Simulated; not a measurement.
CdTe (wurtzite, P6_3mc), PBEsol (plane waves, PAW). The conduction-band minimum lies at Γ, with 1 equivalent valley. Second derivatives d²E/dk² of the lowest band at one valley (eV·Å²), along Cartesian directions:

```json
[
 {"direction": "[100]", "d²E/dk²": "126.3"},
 {"direction": "[010]", "d²E/dk²": "126.3"},
 {"direction": "[001]", "d²E/dk²": "136.2"},
 {"direction": "[110]", "d²E/dk²": "126.3"},
 {"direction": "[101]", "d²E/dk²": "131.3"},
 {"direction": "[011]", "d²E/dk²": "131.3"}
]
```

### Question
Find the principal effective masses, the density-of-states mass and the conductivity mass.

### Answer
Off-diagonal terms follow from H_xy = H[110] − (H_xx + H_yy)/2, and m*/mₑ = 7.620 eV·Å² over each eigenvalue: 0.056, 0.060, 0.060. One valley's DOS mass (m₁m₂m₃)^(1/3) = 0.059, conductivity mass 3/(Σ 1/mᵢ) = 0.059 mₑ.

### Question
What effective density of states Nc follows at 300 K for parabolic valleys?

### Answer
Nc = 2.509e19 × 1 × (0.059)^(3/2) ≈ 3.6e17 cm⁻³.

The first step of the workflow began from a Materials Project structure, measured or hypothetical; the Crystallography Open Database copy checked does not list it. It is not the phase usual at ambient conditions (space group No. 216). The cell was relaxed with PBEsol under the symmetry of its start; its stability against distortions is not shown here. Scalar-relativistic: spin–orbit coupling is off unless named, which matters more the heavier the elements.

Potentials: the earlier of the program's two PAW sets. The files were generated under PBE; for other functionals the program regenerates the frozen cores, and for LDA and PBEsol the local potential too.

Edges and masses are those of Kohn–Sham bands, whose gap is no quasiparticle gap.
